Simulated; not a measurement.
Below is a relaxed structure of MoW₂S₆. The cell was found from a structure generator's guess, not taken from experiment.

Computed with DFT PBE, scalar-relativistic, plane waves, PAW. Cutoff 420 eV, Γ-centred mesh, Gaussian smearing, no spin polarisation.

```
Mo W S
1.0
     2.76084    1.59397    7.75872
    -2.76084    1.59397    7.75872
     0.00000   -3.18795    7.75872
Mo W S
1 2 6
Direct
  0.50000 0.50000 0.50000
  0.83333 0.83333 0.83333
  0.16667 0.16667 0.16667
  0.43266 0.76650 0.09883
  0.09883 0.43266 0.76650
  0.76650 0.09883 0.43266
  0.23350 0.56734 0.90117
  0.90117 0.23350 0.56734
  0.56734 0.90117 0.23350
```

The zero of energy is the elements' standard structures at the same level; no fitted shifts are applied.

Task: What space group does it have?

Result: R32 (No. 155). Conventional cell: a = 5.522 Å, c = 23.276 Å. Mo is surrounded by 6 S at 2.42 Å and 6 W at 3.19 Å; around W lie 6 S at 2.42 Å, 3 Mo at 3.19 Å and 3 W at 3.19 Å; S has 2 W at 2.42 Å and 1 Mo at 2.42 Å.

Task: What is its formation energy per atom?

Result: −0.855 eV/atom. Whether it is stable depends on the other phases of the system, which aren't compared here.

Task: Is it a metal?

Result: No, the gap on the 6×6×6 mesh is 1.53 eV.

The last run used a 6×6×6 mesh for its 9-atom cell and Gaussian smearing of 0.02 eV. Weakly bound directions are ill-defined at this level, which has no dispersion term. Spin–orbit coupling, which can matter for W, is left out. Kohn–Sham gaps at this level usually fall short of measured ones. The reference form of S is held partly by dispersion forces, which this level lacks. Symmetry constrained the relaxation, so the result can be a saddle point.

Wall time of the runs with 9 atoms in the input, where recorded: PBE single point, 61 s; PBE cell relaxation (2 runs), 62 s to 12 min each. They ran on 4 threads of Intel Xeon at 2.7 GHz. Launch command: `dft run input.yaml --threads 4 --pin off --max-ram 8192MiB --backend cpu --events-out ev --progress --plain --runs-dir out`. This isn't a like-for-like benchmark. The hosts were shared, so the times are rough. The program was a development build.
